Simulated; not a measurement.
Property card for Co3PdC

Co₃PdC:
```
Co3PdC
1.0
    3.80408     0.00000     0.00000
    0.00000     3.80408     0.00000
    0.00000     0.00000     3.80408
Co Pd C
3 1 1
Direct
  0.50000   0.50000   0.00000
  0.00000   0.50000   0.50000
  0.50000   0.00000   0.50000
  0.00000   0.00000   0.00000
  0.50000   0.50000   0.50000
```
The run is spin-polarised; directions of the spins, atom by atom: ↑ ↑ ↑ ↑ 0.

Space group Pm-3m (No. 221), anti-perovskite; conventional cell a = b = c = 3.8041 Å, α = β = γ = 90.00°.

Method: r²SCAN in a plane-wave PAW code. The cell and atoms are relaxed at this level. Other levels are named where they apply.

### Cell and energy

```json
{
 "volume_per_atom": "11.01 Å³",
 "density": "8.91 g/cm³",
 "Formation energy from the elements (no fitted shifts)": "0.17 eV/atom"
}
```

### Electronic structure

```json
{
  "electronic_character": "metallic (no gap)",
  "Density of states at the Fermi level": "0.52 states/eV per atom (mean over ±0.08 eV)"
}
```

### Magnetism

```json
{
  "magnetic_order": "ferromagnetic",
  "net_moment": "1.12 μB per atom"
}
```

### Mechanics

```json
{
 "Bulk modulus (Birch–Murnaghan fit)": "209 GPa",
 "Pressure derivative B′": "4.7"
}
```

The start of the workflow was typed in or built on a structure type; neither database checked (COD, Materials Project) lists it. Its standing as an ambient phase is unchecked. The cell was relaxed with r²SCAN under the symmetry of its start; its stability against distortions is not shown here. Spin order of the final state: ferromagnetic, chosen from 4 collinear starts compared on coarse meshes (ties went to the first, and starts can fall back to one state), not a proven ground state. Its formation energy is positive at this level, so the cell may be metastable or incomplete. Other orbital occupations within this spin state were not tried. For itinerant 3d metals, meta-GGAs of the SCAN family and hybrids are commonly reported to give too large moments. The references are the lowest solids computed at this level, not always the standard phases. Scalar-relativistic: spin–orbit coupling is off unless named, which matters more the heavier the elements.

Potentials: the earlier of the program's two PAW sets. The files were generated under PBE; for other functionals the program regenerates the frozen cores, and for LDA and PBEsol the local potential too.
